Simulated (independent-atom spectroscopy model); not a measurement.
**X-ray reflectivity of In / PbS / ZrN / MgF₂ / SiO₂**

Calculated: specular X-ray reflectivity by Parratt recursion with Névot-Croce roughness and Henke factors; no beam divergence or background; θ is the grazing angle of incidence, not 2θ. Photon energy 17479.3 eV; layers from the top.

```
layer  density (g/cm³)  thickness (nm)  roughness of its top (nm)
   In             6.26            29.3                        0.6
  PbS             7.26            2.13                       0.67
  ZrN             6.09            8.45                       0.35
 MgF₂                3            13.7                       0.65
 SiO₂              2.2       substrate                       0.94
```

```tsv
θ (°)	log₁₀ R
0.06	-0.01
0.07	-0.01
0.08	-0.01
0.09	-0.02
0.1	-0.02
0.11	-0.02
0.12	-0.03
0.13	-0.04
0.14	-0.05
0.15	-0.10
0.16	-0.64
0.17	-0.63
0.18	-1.06
0.19	-1.27
0.2	-1.18
0.21	-1.73
0.22	-1.61
0.23	-1.46
0.24	-1.74
0.25	-2.37
0.26	-2.16
0.27	-1.81
0.28	-1.82
0.29	-2.26
0.3	-3.33
0.31	-2.33
0.32	-2.11
0.33	-2.33
0.34	-2.86
0.35	-2.91
0.36	-2.74
0.37	-2.81
0.38	-2.93
0.39	-2.95
0.4	-2.90
0.41	-2.92
0.42	-3.15
0.43	-3.73
0.44	-3.38
0.45	-2.94
0.46	-2.90
0.47	-3.22
0.48	-4.25
0.49	-3.80
0.5	-3.29
0.51	-3.23
0.52	-3.41
0.53	-3.85
0.54	-4.26
0.55	-3.89
```

The reflectivity stays below one half from 0.16° on. Away from its ends the grid shows 9 minima deeper than 0.02 in log₁₀ R, and log₁₀ R is -3.9 at 0.55°. Above the critical angle this step would barely resolve the fastest fringes.
